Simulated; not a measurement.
GaPd3N:
```cif
data_GaNPd3
_chemical_formula_sum 'Ga1 Pd3 N1'
_space_group_name_H-M_alt 'P 1'
_space_group_IT_number 1
_cell_length_a 4.08506
_cell_length_b 4.08506
_cell_length_c 4.08506
_cell_angle_alpha 90.000
_cell_angle_beta 90.000
_cell_angle_gamma 90.000
loop_
_space_group_symop_operation_xyz
  'x, y, z'
loop_
_atom_site_label
_atom_site_type_symbol
_atom_site_fract_x
_atom_site_fract_y
_atom_site_fract_z
_atom_site_occupancy
Ga1 Ga 0.00000 0.00000 0.00000 1
Pd1 Pd 0.00000 0.50000 0.50000 1
Pd2 Pd 0.50000 0.00000 0.50000 1
Pd3 Pd 0.50000 0.50000 0.00000 1
N1 N 0.50000 0.50000 0.50000 1
```

Relaxed with PBEsol.

Question: Which orbitals make up the states near the Fermi level in DFT-PBEsol with PAW potentials?

Answer: Within 0.5 eV of the Fermi level: Pd 4d 48 %, N 2p 21 %, Ga 4p 14 %, Ga 4s 12 %. Projections are on Löwdin-orthogonalised atomic valence shells; empty p or d shells of many metals are not among them.

Question: Tabulate the density of states.

Answer: States/eV per cell of 5 atoms, in 0.25 eV bins, energy from the Fermi level.

| E (eV) | total | Pd 4d | Ga 4p | N 2p |
|---|---|---|---|---|
| -7.85 | 1.25 | 0.51 | 0.05 | 0.59 |
| -7.60 | 1.45 | 0.60 | 0.05 | 0.64 |
| -7.35 | 3.30 | 1.46 | 0.11 | 0.80 |
| -7.10 | 5.01 | 2.13 | 0.13 | 1.13 |
| -6.85 | 2.20 | 0.97 | 0.04 | 1.01 |
| -6.60 | 2.39 | 1.09 | 0.03 | 1.16 |
| -6.35 | 2.19 | 1.00 | 0.03 | 1.08 |
| -6.10 | 1.90 | 0.87 | 0.02 | 0.95 |
| -5.85 | 1.27 | 0.59 | 0.01 | 0.63 |
| -5.60 | 0.90 | 0.47 | 0.12 | 0.28 |
| -5.35 | 1.00 | 0.59 | 0.27 | 0.09 |
| -5.10 | 1.92 | 1.27 | 0.50 | 0.06 |
| -4.85 | 4.69 | 3.46 | 0.94 | 0.13 |
| -4.60 | 10.39 | 8.13 | 1.50 | 0.56 |
| -4.35 | 7.00 | 5.94 | 0.81 | 0.14 |
| -4.10 | 4.64 | 4.10 | 0.42 | 0.04 |
| -3.85 | 5.30 | 4.87 | 0.33 | 0.03 |
| -3.60 | 5.83 | 5.48 | 0.27 | 0.02 |
| -3.35 | 5.95 | 5.64 | 0.14 | 0.09 |
| -3.10 | 8.63 | 7.77 | 0.40 | 0.24 |
| -2.85 | 7.99 | 7.25 | 0.43 | 0.11 |
| -2.60 | 6.18 | 5.75 | 0.22 | 0.06 |
| -2.35 | 9.26 | 8.85 | 0.12 | 0.12 |
| -2.10 | 6.42 | 6.06 | 0.11 | 0.06 |
| -1.85 | 3.54 | 3.19 | 0.10 | 0.03 |
| -1.60 | 3.25 | 3.14 | 0.03 | 0.04 |
| -1.35 | 3.74 | 3.67 | 0.01 | 0.05 |
| -1.10 | 2.23 | 1.72 | 0.10 | 0.36 |
| -0.85 | 4.25 | 2.92 | 0.49 | 0.69 |
| -0.60 | 4.70 | 3.04 | 0.73 | 0.74 |
| -0.35 | 3.00 | 1.71 | 0.41 | 0.65 |
| -0.10 | 2.23 | 1.12 | 0.34 | 0.48 |
| 0.15 | 3.01 | 1.24 | 0.45 | 0.60 |
| 0.40 | 3.05 | 1.22 | 0.36 | 0.63 |
| 0.65 | 1.66 | 0.67 | 0.15 | 0.38 |
| 0.90 | 0.18 | 0.07 | 0.03 | 0.04 |
| 1.15 | 0.71 | 0.26 | 0.11 | 0.20 |
| 1.40 | 1.40 | 0.43 | 0.51 | 0.16 |
| 1.65 | 1.97 | 0.54 | 0.81 | 0.24 |
| 1.90 | 2.65 | 0.69 | 1.16 | 0.36 |
| 2.15 | 2.66 | 0.69 | 1.11 | 0.42 |
| 2.40 | 2.83 | 0.73 | 1.12 | 0.52 |
| 2.65 | 2.56 | 0.61 | 0.95 | 0.45 |
| 2.90 | 1.86 | 0.42 | 0.83 | 0.31 |
| 3.15 | 1.57 | 0.34 | 0.72 | 0.25 |
| 3.40 | 1.49 | 0.29 | 0.63 | 0.21 |
| 3.65 | 2.08 | 0.39 | 0.77 | 0.29 |
| 3.90 | 1.38 | 0.21 | 0.57 | 0.14 |
| 4.15 | 1.05 | 0.14 | 0.40 | 0.10 |
| 4.40 | 0.59 | 0.08 | 0.17 | 0.06 |
| 4.65 | 1.27 | 0.14 | 0.41 | 0.10 |

Space group Pm-3m (anti-perovskite). The start of the workflow was typed in or built on a structure type; neither database checked (COD, Materials Project) lists it. Its standing as an ambient phase is unchecked. Symmetry was held in the PBEsol relaxation. At this level the phase is dynamically unstable (imaginary phonons). No spin polarisation was allowed. Scalar-relativistic: spin–orbit coupling is off unless named, which matters more the heavier the elements.

Potentials: the earlier of the program's two PAW sets. The files were generated under PBE; for other functionals the program regenerates the frozen cores, and for LDA and PBEsol the local potential too.
